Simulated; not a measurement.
**ThTl3: relaxation of cell and atoms**

All numbers below come from DFT, PBEsol, all-electron LAPW, scalar-relativistic.

Command: `dft run input.yaml --threads 1 --pin off --max-ram 3072MiB --backend cpu --events-out ev --progress --plain --runs-dir out` The run took about 78 s on 1 thread of a shared machine.

```yaml
crystal:
  lattice:
    - [4.8104808493, 0.0, 0.0]
    - [0.0, 4.8104808493, 0.0]
    - [0.0, 0.0, 4.8104808493]
  atoms:
    - { symbol: Th, position: [0.0, 0.0, 0.0] }
    - { symbol: Tl, position: [0.0, 0.5, 0.5] }
    - { symbol: Tl, position: [0.5, 0.0, 0.5] }
    - { symbol: Tl, position: [0.5, 0.5, 0.0] }
kpoints:
  mp_grid: { grid: [7, 7, 7] }
scf:
  occupations: { method: fermi_dirac, width: 0.05 }
hamiltonian:
  xc: pbesol
  pseudopotentials: { kind: all_electron, lapw: { basis_error: 0.001 } }
output:
  forces: true
  stress: true
relax:
  f_tol: 0.005
  max_steps: 80
  cell: {}
```

Spin–orbit coupling is left out, though it moves levels of the heavy atoms by tenths of an eV or more.

The geometry is COD entry 1540061, unchecked; take it as a test cell. The listed cell was then made from it by scaling, straining or moving an atom.

Each frame lists the cell vectors (Å), then Cartesian positions (Å); symmetry keeps all forces zero. Free energies count from the first step, -2371009.5184 eV.

The walk took 5 evaluations in all; steps that aren't listed are left out.

Step 1: E = 0.0 meV, P = -2.60 GPa

```
cell 4.8105 0.0000 0.0000 0.0000 4.8105 0.0000 0.0000 0.0000 4.8105
Th    0.0000    0.0000    0.0000
Tl    0.0000    2.4052    2.4052
Tl    2.4052    0.0000    2.4052
Tl    2.4052    2.4052    0.0000
```

Step 2: E = -19.7 meV, P = 2.07 GPa

```
cell 4.7024 0.0000 0.0000 0.0000 4.7024 0.0000 0.0000 0.0000 4.7024
Th    0.0000    0.0000    0.0000
Tl    0.0000    2.3512    2.3512
Tl    2.3512    0.0000    2.3512
Tl    2.3512    2.3512    0.0000
```

Step 3: E = -37.7 meV, P = -0.17 GPa

```
cell 4.7491 0.0000 0.0000 0.0000 4.7491 0.0000 0.0000 0.0000 4.7491
Th    0.0000    0.0000    0.0000
Tl    0.0000    2.3746    2.3746
Tl    2.3746    0.0000    2.3746
Tl    2.3746    2.3746    0.0000
```

(1) How does the relaxation end?

Answers

(1) It converges, with a = 4.746 Å, b = 4.746 Å, c = 4.746 Å, α = 90.00°, β = 90.00°, γ = 90.00° (conventional cell, space group Pm-3m). The last solve (on a basis chosen afresh for the final cell, so its energy is not quite comparable) gives E = -37.8 meV, P = -0.01 GPa:
```
cell 4.7456 0.0000 0.0000 0.0000 4.7456 0.0000 0.0000 0.0000 4.7456
Th    0.0000    0.0000    0.0000
Tl    0.0000    2.3728    2.3728
Tl    2.3728    0.0000    2.3728
Tl    2.3728    2.3728    0.0000
```
